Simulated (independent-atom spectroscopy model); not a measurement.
X-ray reflectivity of ZnO / ZnSe / Ta / Si

Simulated: specular X-ray reflectivity by Parratt recursion with Névot-Croce roughness and Henke factors; no beam divergence or background; θ is the grazing angle of incidence, not 2θ. Photon energy 8047.8 eV; layers from the top.

```
layer  density (g/cm³)  thickness (nm)  roughness of its top (nm)
  ZnO             5.33            2.29                       0.44
 ZnSe             4.75            49.6                       0.33
   Ta            15.14            3.25                        0.5
   Si             2.33       substrate                       0.36
```

(θ (°), log₁₀ R): (0.070, -0.01), (0.090, -0.01), (0.110, -0.01), (0.130, -0.01), (0.150, -0.01), (0.170, -0.01), (0.190, -0.02), (0.210, -0.02), (0.230, -0.03), (0.250, -0.04), (0.270, -0.05), (0.290, -0.14), (0.310, -0.34), (0.330, -1.81), (0.350, -0.41), (0.370, -1.05), (0.390, -0.67), (0.410, -0.60), (0.430, -1.38), (0.450, -0.76), (0.470, -0.74), (0.490, -1.34), (0.510, -1.00), (0.530, -0.85), (0.550, -1.22), (0.570, -1.38), (0.590, -1.01), (0.610, -1.13), (0.630, -1.62), (0.650, -1.35), (0.670, -1.18), (0.690, -1.45), (0.710, -1.81), (0.730, -1.43), (0.750, -1.39), (0.770, -1.77), (0.790, -1.94), (0.810, -1.59), (0.830, -1.63), (0.850, -2.07), (0.870, -2.09), (0.890, -1.77), (0.910, -1.87), (0.930, -2.38), (0.950, -2.28), (0.970, -1.99), (0.990, -2.13), (1.010, -2.71), (1.030, -2.51), (1.050, -2.22)

The reflectivity stays below one half from 0.31° on. Away from its ends the grid shows 11 minima deeper than 0.02 in log₁₀ R, and log₁₀ R is -2.2 at 1.05°.
